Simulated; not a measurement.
With PBE (plane waves, PAW), Co in the dhcp (α-La type) structure (P6_3/mmc) relaxes to a = 2.495 Å, c = 8.083 Å. Co on 2a has 12 nearest neighbours from 2.48 Å (cuboctahedral); Co on 2c has 12 nearest neighbours from 2.48 Å (anticuboctahedral).

Electronic character: metallic (no gap). The magnetic state found is ferromagnetic. The net moment is 1.64 μB per atom.

An equation-of-state fit gives a bulk modulus of 212 GPa.

The workflow started from a Materials Project entry (that database holds measured and hypothetical structures alike). Its sites differ from those of the usual phase in this space group: another stacking or structure type. The cell was relaxed with PBE under the symmetry of its start; its stability against distortions is not shown here. The final state is ferromagnetic, chosen from 5 collinear starts compared on coarse meshes (ties went to the first, and starts can fall back to one state), not a proven ground state. Axis ratios of metals converge slowly with the k-mesh, so a and c are less sure than the volume.

Potentials: the earlier of the program's two PAW sets.
